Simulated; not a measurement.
Input for the program (plane-wave DFT, PAW):

```yaml
crystal:
  lattice:
    - [3.6659599675, 0.0, 0.0]
    - [0.0, 3.6659599675, 0.0]
    - [0.0, 0.0, 6.4555908536]
  atoms:
    - { symbol: Mn, position: [0.0, 0.5, 0.3366725907], spin: 3.37 }
    - { symbol: Mn, position: [0.5, 0.0, 0.6633274093], spin: 3.37 }
    - { symbol: V, position: [0.0, 0.0, 0.0] }
    - { symbol: V, position: [0.5, 0.5, 0.0] }
    - { symbol: As, position: [0.0, 0.5, 0.7206889024] }
    - { symbol: As, position: [0.5, 0.0, 0.2793110976] }
basis:
  ecutwfc: 420
kpoints:
  mp_grid: { grid: [10, 10, 6] }
  band_path:
    path:
      - [[0.0, 0.0, 0.0], [0.0, 0.5, 0.0], [0.5, 0.5, 0.0], [0.0, 0.0, 0.0], [0.0, 0.0, 0.5], [0.0, 0.5, 0.5], [0.5, 0.5, 0.5], [0.0, 0.0, 0.5]]
      - [[0.0, 0.5, 0.0], [0.0, 0.5, 0.5]]
      - [[0.5, 0.5, 0.0], [0.5, 0.5, 0.5]]
    npoints: 14
hamiltonian:
  xc: lda
scf:
  occupations: { method: gaussian, width: 0.1 }
  n_extra_bands: 15
output:
  forces: true
  stress: true
  eigenvalues: true
  populations: true
  dos: { projected: true, de: 0.02, nscf_kmesh: { grid: [15, 15, 9] } }
  bader: true
magnetization:
  spin_polarized: true
```

Launched with
```bash
dft run input.yaml --threads 1 --pin off --max-ram 2560MiB --backend cpu --events-out ev --progress --plain --runs-dir out
```

The calculation used DFT LDA, scalar-relativistic, plane waves, PAW.

Abridged output:

```
scf.n_extra_bands = 15 over 43 filled bands (N_el = 86.0): the run solves 58 bands
Pseudopotentials: kind: paw
Pseudopotential: Mn, paw, valence charge 15, recommended cutoff 420 eV (normal)
Pseudopotential: V, paw, valence charge 13, recommended cutoff 420 eV (normal)
Pseudopotential: As, paw, valence charge 15, recommended cutoff 420 eV (normal)
Functional definition: SPW92
Crystal: 6 atoms, lattice volume = 86.758 Å³
Basis set: ecut = 420 eV, 1717 PW (Γ)
Bands: 58, of which v1, the nominal top of the filled ones, is band 43 counted from 1 (42 counted from 0)
Symmetry: 16 space group operations
Space group: P4/nmm (ITA 129), of the structure as read, at distance tolerance 4.4e-5 Å
Magnetic group: BNS 129.411 (UNI 1071), of the structure as read, at distance tolerance 4.4e-5 Å
k-points: 84 of 600
Initial density: superposition of atomic densities (chi_scale 0.1, normalization cell, long waves kept (reshape's long-wave potential 0.05 eV rms))
Starting moments: Σ|m| = 6.74 μB on 2 of 6 sites
Initial wavefunctions: pseudopotential atomic-orbital guess
Functional: x = slater, c = lda
SCF iter   1: F=—  HF=-22955.030156 eV  |F-HF|=—  |Δ(HF+E_count)|=         —  Δρ=5.77e-2 (↑5.66e-2 ↓5.77e-2) dr2=4.54e1  dr2_m=4.24e-2  M=6.206 μB ∫|m|=6.756 μB  β_m=0.30  ethr=3.10e-3  ⟨swp⟩=4.9  Hψ=29177  notcnv=0  defer=17
Mixer restart at iter 1: flushing history
spin=Collinear: Kerker preconditioning applied to the charge; magnetization (m = ρ↑ − ρ↓) channel mixes plain (no charge-response kernel on spin).
SCF iter   2: F=—  HF=-22951.788792 eV  |F-HF|=—  |Δ(HF+E_count)|=    3.24e0  Δρ=3.57e-2 (↑3.57e-2 ↓2.38e-2) dr2=7.58e0  dr2_m=1.45e-1  M=6.591 μB ∫|m|=6.985 μB  β_m=0.32  ethr=3.10e-3  ⟨swp⟩=2.5  Hψ=17841  notcnv=0  defer=834
SCF iter   3: F=—  HF=-22951.802408 eV  |F-HF|=—  |Δ(HF+E_count)|=   1.36e-2  Δρ=1.89e-2 (↑1.89e-2 ↓1.79e-2) dr2=4.27e0  dr2_m=1.45e-2  M=6.375 μB ∫|m|=6.809 μB  β_m=0.46  ethr=3.10e-3  ⟨swp⟩=2.1  Hψ=12706  notcnv=0  defer=835
SCF iter   4: F=—  HF=-22951.755503 eV  |F-HF|=—  |Δ(HF+E_count)|=   4.69e-2  Δρ=1.34e-2 (↑8.25e-3 ↓1.34e-2) dr2=3.64e-1  dr2_m=5.99e-2  M=6.009 μB ∫|m|=6.526 μB  β_m=0.70  ethr=3.10e-3  ⟨swp⟩=2.1  Hψ=14309  notcnv=0  defer=836
SCF iter   5: F=—  HF=-22951.707668 eV  |F-HF|=—  |Δ(HF+E_count)|=   4.78e-2  Δρ=1.36e-2 (↑1.36e-2 ↓3.96e-3) dr2=8.50e-2  dr2_m=4.50e-2  M=5.697 μB ∫|m|=6.286 μB  β_m=0.64  ethr=4.23e-4  ⟨swp⟩=2.1  Hψ=14800  notcnv=0  defer=841
SCF iter   6: F=—  HF=-22951.687171 eV  |F-HF|=—  |Δ(HF+E_count)|=   2.05e-2  Δρ=3.96e-3 (↑2.35e-3 ↓3.96e-3) dr2=5.29e-2  dr2_m=1.02e-3  M=5.779 μB ∫|m|=6.369 μB  β_m=0.82  ethr=9.88e-5  ⟨swp⟩=2.0  Hψ=18479  notcnv=0  defer=846
SCF iter   7: F=—  HF=-22951.694329 eV  |F-HF|=—  |Δ(HF+E_count)|=   7.16e-3  Δρ=1.47e-3 (↑1.47e-3 ↓1.45e-3) dr2=1.14e-2  dr2_m=7.94e-5  M=5.815 μB ∫|m|=6.404 μB  β_m=0.91  ethr=6.15e-5  ⟨swp⟩=1.1  Hψ=9882  notcnv=0  defer=845
SCF iter   8: F=—  HF=-22951.695102 eV  |F-HF|=—  |Δ(HF+E_count)|=   7.72e-4  Δρ=2.82e-4 (↑2.82e-4 ↓2.71e-4) dr2=3.28e-4  dr2_m=1.53e-5  M=5.835 μB ∫|m|=6.430 μB  β_m=0.93  ethr=1.33e-5  ⟨swp⟩=1.9  Hψ=10967  notcnv=0  defer=845
SCF iter   9: F=—  HF=-22951.695053 eV  |F-HF|=—  |Δ(HF+E_count)|=   4.88e-5  Δρ=1.55e-4 (↑1.05e-4 ↓1.55e-4) dr2=2.32e-5  dr2_m=9.71e-6  M=5.825 μB ∫|m|=6.426 μB  β_m=0.82  ethr=3.82e-7  ⟨swp⟩=2.0  Hψ=14348  notcnv=0  defer=845
SCF iter  10: F=—  HF=-22951.695017 eV  |F-HF|=—  |Δ(HF+E_count)|=   3.56e-5  Δρ=6.94e-5 (↑4.02e-5 ↓6.94e-5) dr2=8.37e-6  dr2_m=8.90e-7  M=5.823 μB ∫|m|=6.426 μB  β_m=0.91  ethr=2.70e-8  ⟨swp⟩=2.1  Hψ=14463  notcnv=0  defer=845
SCF iter  11: F=—  HF=-22951.695015 eV  |F-HF|=—  |Δ(HF+E_count)|=   1.83e-6  Δρ=5.58e-5 (↑5.40e-5 ↓5.58e-5) dr2=1.77e-5  dr2_m=1.21e-7  M=5.822 μB ∫|m|=6.426 μB  β_m=0.80  ethr=9.74e-9  ⟨swp⟩=2.0  Hψ=14779  notcnv=0  defer=845
SCF iter  12: F=—  HF=-22951.695015 eV  |F-HF|=—  |Δ(HF+E_count)|=   4.58e-8  Δρ=2.06e-5 (↑2.06e-5 ↓1.16e-5) dr2=7.67e-7  dr2_m=1.22e-7  M=5.821 μB ∫|m|=6.425 μB  β_m=0.86  ethr=9.74e-9  ⟨swp⟩=1.9  Hψ=10916  notcnv=0  defer=845
SCF iter  13: F=—  HF=-22951.695015 eV  |F-HF|=—  |Δ(HF+E_count)|=   1.07e-7  Δρ=7.80e-6 (↑7.80e-6 ↓4.61e-6) dr2=1.92e-7  dr2_m=2.56e-9  M=5.821 μB ∫|m|=6.425 μB  β_m=0.89  ethr=8.91e-10  ⟨swp⟩=2.0  Hψ=11118  notcnv=0  defer=845
SCF iter  14: F=—  HF=-22951.695015 eV  |F-HF|=—  |Δ(HF+E_count)|=   5.93e-9  Δρ=2.69e-6 (↑2.69e-6 ↓8.15e-7) dr2=1.47e-8  dr2_m=8.05e-10  M=5.821 μB ∫|m|=6.425 μB  β_m=0.95  ethr=2.23e-10  ⟨swp⟩=1.6  Hψ=10103  notcnv=0  defer=845
SCF iter  15: F=-22951.695015 eV  HF=-22951.695015 eV  |F-HF|=1.06e-9  |Δ(HF+E_count)|=  8.80e-10  Δρ=6.15e-7 (↑3.79e-7 ↓6.15e-7) dr2=1.12e-9  dr2_m=5.60e-11  M=5.821 μB ∫|m|=6.425 μB  ethr=1.71e-11  ⟨swp⟩=7.9  Hψ=31792  notcnv=0
SCF 1 converged in 15 iterations: F = -22951.695015 eV  dr2 = 1.12e-9
Initial density: read from a saved state, or passed on in memory by an earlier SCF of this step, an earlier step, the calling program or the single point that the run made first
Starting moments: Σ|m| = 6.74 μB on 2 of 6 sites; this step starts from the density that it was given
Initial wavefunctions: those read from a saved state, or passed on in memory by an earlier step or the calling program
SCF iter   1: F=—  HF=-22951.695015 eV  |F-HF|=—  |Δ(HF+E_count)|=         —  Δρ=6.14e-7 (↑3.78e-7 ↓6.14e-7) dr2=1.12e-9  dr2_m=5.54e-11  M=5.821 μB ∫|m|=6.425 μB  ethr=1.30e-12  ⟨swp⟩=1.0  Hψ=39457  notcnv=0
spin=Collinear: Kerker preconditioning applied to the charge; magnetization (m = ρ↑ − ρ↓) channel mixes plain (no charge-response kernel on spin).
SCF iter   2: F=—  HF=-22951.695015 eV  |F-HF|=—  |Δ(HF+E_count)|=   1.60e-8  Δρ=6.92e-6 (↑6.39e-6 ↓6.92e-6) dr2=3.39e-7  dr2_m=3.60e-10  M=5.821 μB ∫|m|=6.425 μB  β_m=0.30  ethr=1.30e-12  ⟨swp⟩=4.0  Hψ=23048  notcnv=0
SCF iter   3: F=—  HF=-22951.695015 eV  |F-HF|=—  |Δ(HF+E_count)|=   6.68e-9  Δρ=5.99e-6 (↑5.99e-6 ↓5.70e-6) dr2=1.39e-7  dr2_m=2.78e-10  M=5.821 μB ∫|m|=6.425 μB  β_m=0.23  ethr=1.30e-12  ⟨swp⟩=2.2  Hψ=18734  notcnv=0
SCF iter   4: F=-22951.695015 eV  HF=-22951.695015 eV  |F-HF|=7.23e-9  |Δ(HF+E_count)|=   8.49e-9  Δρ=7.10e-7 (↑7.10e-7 ↓5.04e-7) dr2=7.64e-9  dr2_m=2.27e-11  M=5.821 μB ∫|m|=6.425 μB  ethr=1.30e-12  ⟨swp⟩=1.0  Hψ=26706  notcnv=0
SCF 2 converged in 4 iterations: F = -22951.695015 eV  dr2 = 7.64e-9
WARN: the run takes no state from an SCF towards the filling of the open d shells in which the orbitals that avoid the neighbouring atoms hold both spins ahead of the others, with the run's symmetry operations kept: the memory left no room for the minimisation of its SCF, so that no field was tried
WARN: an SCF from antiferromagnetic starting moments (-3.37, 3.37, 0.00, 0.00, 0.00, 0.00 Bohr magnetons, atom by atom) was not made, by what the run has read of turns of its moments that order reads lower: the deck asks for what bars it, or types moments that do (magnetization.spin_polarized, in the input reference, names some of the keys), or the run goes by scf.lower_state_search: light, the default, which as a rule tries one only behind a close that has lost an order of both signs, or on which an open d or half-filled 4f shell of a PAW file has lost a moment that was set nearer to Hund's than to what is left; or, under a Hubbard U, one that names an f shell that the input leaves bare bes ...
SCF converged after 15 iterations
Magnetization: 5.8208 μB (45.9104 up, 40.0896 down)
Absolute magnetization: 6.4389 μB (∫|ρ↑−ρ↓|, with the PAW one-centre terms)
Spin contamination: 0.4591 ħ² per cell (⟨S²⟩ above its minimum at these occupations)
Per-site moments (μB) at R_I (Å): [(2.84555887, 1.02260902), (2.84555887, 1.02260902), (-0.06630236, 1.06061850), (-0.06630236, 1.06061850), (-0.01272551, 1.02260902), (-0.01272551, 1.02260902)]
Free energy (F): -22951.695015 eV
Harris-Foulkes:  -22951.695015 eV  (|F-HF|=1.06e-9)
Internal energy: -22951.663568 eV  (E = F + TS)
E sigma→0 (E₀):  -22951.679292 eV
Entropy (-TS):   -0.031447 eV (-5.241 meV/atom)
Fermi energy:    15.667773 eV
--- Per-component energies (eV) ---
  E_band       = -1085.070806
  E_kinetic    = 1495.442645
  E_local      = -8379.818578  (includes V_loc(G=0)·N_el)
  E_nonlocal   = -907.832939
  E_hartree    = 4023.423876
  E_xc         = -643.230217
  E_vxc        = -780.793206  (∫ρ·V_xc dr)
  E_paw        = -8126.486490  (= ΣΔE_a)
  E_vpaw       = -558.916050  (= ΣTr[D̂ρ^β])
  E_aug_tail   = 0.000505  (compensation charges beyond the density's cutoff)
  E_ewald      = -10418.773036
  E_core_change = 5.610666  (= ΣΔE_core)
  E_smearing   = -0.031447  (= −TS)
--- Forces (eV/Å), atoms counted from 1 ---
  atom   1  Mn     0.00000000     0.00000000    -0.21063774
  atom   2  Mn     0.00000000     0.00000000     0.21063774
  atom   3  V      0.00000000     0.00000000     0.00000000
  atom   4  V      0.00000000     0.00000000     0.00000000
  atom   5  As     0.00000000     0.00000000    -0.00809498
  atom   6  As     0.00000000     0.00000000     0.00809498
--- Stress (GPa, compression-positive) ---
      -12.359127       0.000000       0.000000
        0.000000     -12.359127       0.000000
        0.000000       0.000000     -12.514451
  P = ⅓ Tr σ = -12.4109 GPa (-124.109 kbar)
--- Band table (eV; the first three rows and the last of 168) ---
  k-point 0 ↑: bands = ["-64.1295", "-64.1277", "-47.8828", "-47.7030", "-33.3176", "-33.3176", "-33.3096", "-33.3096", "-33.1298", "-33.1191", "-22.2671", "-22.2671", "-22.1197", "-21.9620", "-21.7028", "-21.7028", "-20.2012", "-20.2005", "-20.1972", "-20.1880", "-20.1850", "-20.1845", "-20.1798", "-20.1798", "-20.1775", "-20.1775", "2.4193", "3.7367", "9.3189", "11.5958", "11.9743", "11.9743", "12.3334", "12.5514", "13.1271", "13.1470", "13.2258", "13.4785", "13.4785", "13.6489", "13.6489", "13.7758", "14.0627", "14.8984", "15.1352", "15.1352", "16.8187", "17.1560", "17.1560", "17.1692", "17.4447", "18.1560", "18.3407", "18.3407", "19.3369", "20.5356", "22.9061", "22.9840"]
  k-point 1 ↑: bands = ["-64.1295", "-64.1277", "-47.8828", "-47.7030", "-33.3176", "-33.3176", "-33.3096", "-33.3096", "-33.1300", "-33.1189", "-22.2671", "-22.2671", "-22.1197", "-21.9620", "-21.7028", "-21.7028", "-20.2011", "-20.2005", "-20.1971", "-20.1881", "-20.1850", "-20.1845", "-20.1803", "-20.1803", "-20.1770", "-20.1770", "2.4890", "3.6334", "9.4105", "11.2987", "12.0113", "12.0113", "12.3796", "12.6859", "13.1658", "13.1744", "13.4084", "13.4565", "13.4565", "13.5611", "13.5611", "13.6947", "14.1166", "14.7958", "15.2206", "15.2206", "16.8237", "16.9482", "17.1917", "17.1917", "17.8429", "18.1557", "18.2751", "18.2751", "19.3369", "20.2310", "22.5049", "23.2008"]
  k-point 2 ↑: bands = ["-64.1295", "-64.1277", "-47.8828", "-47.7030", "-33.3176", "-33.3176", "-33.3096", "-33.3096", "-33.1303", "-33.1186", "-22.2671", "-22.2671", "-22.1198", "-21.9620", "-21.7028", "-21.7028", "-20.2011", "-20.2006", "-20.1969", "-20.1884", "-20.1850", "-20.1845", "-20.1809", "-20.1809", "-20.1764", "-20.1764", "2.6820", "3.3751", "9.6808", "10.7162", "12.0990", "12.0990", "12.5011", "13.0169", "13.1015", "13.2525", "13.2577", "13.2577", "13.5452", "13.5610", "13.5610", "13.8215", "14.1887", "14.5287", "15.3360", "15.3360", "16.6928", "16.8335", "17.3665", "17.3665", "18.0540", "18.0540", "18.1554", "18.4352", "19.3370", "19.8795", "22.2372", "22.2876"]
  k-point 83 ↓: bands = ["-61.0812", "-61.0812", "-47.8507", "-47.8507", "-30.3053", "-30.3053", "-30.2937", "-30.2937", "-30.2804", "-30.2804", "-22.3894", "-22.3894", "-22.1574", "-22.1574", "-21.6724", "-21.6724", "-20.2008", "-20.2008", "-20.1924", "-20.1924", "-20.1870", "-20.1870", "-20.1808", "-20.1808", "-20.1788", "-20.1788", "4.4471", "4.4471", "10.5249", "10.5249", "11.0296", "11.0296", "12.0311", "12.0311", "13.4706", "13.4706", "14.3464", "14.3464", "14.8651", "14.8651", "16.4687", "16.4687", "16.5346", "16.5346", "16.6317", "16.6317", "17.3789", "17.3789", "17.4992", "17.4992", "17.5241", "17.5241", "18.6158", "18.6158", "21.0633", "21.0633", "21.8101", "21.8101"]
--- Löwdin populations: 6 sites ---
  site symbol q [e]    m [muB]
     0     Mn     14.4641     3.0521
     1     Mn     14.4641     3.0521
     2      V     12.6693    -0.1052
     3      V     12.6693    -0.1052
     4     As     15.5372    -0.0187
     5     As     15.5372    -0.0187
  spilling = 0.007659 (of n_electrons = 86.000000)
--- Bader charges: 6 sites ---
  site symbol charge [e]  shift [e]    m [muB]
     0     Mn      0.4272     0.0015     2.9908
     1     Mn      0.4272     0.0015     2.9908
     2      V      0.6096     0.0008    -0.0857
     3      V      0.6096     0.0008    -0.0857
     4     As     -1.0368     0.0007     0.0053
     5     As     -1.0368     0.0007     0.0053
  estimated error of the sums over rays = 6.8e-4 e
```

Self-consistency was reached.

The run took 4.5 min on 1 thread of Arm Neoverse V1 (shared host), peak memory 0.96 GiB.

The state reached may not be the lowest one. The program reads another magnetic order as possibly lower. Only parallel moments were tried here.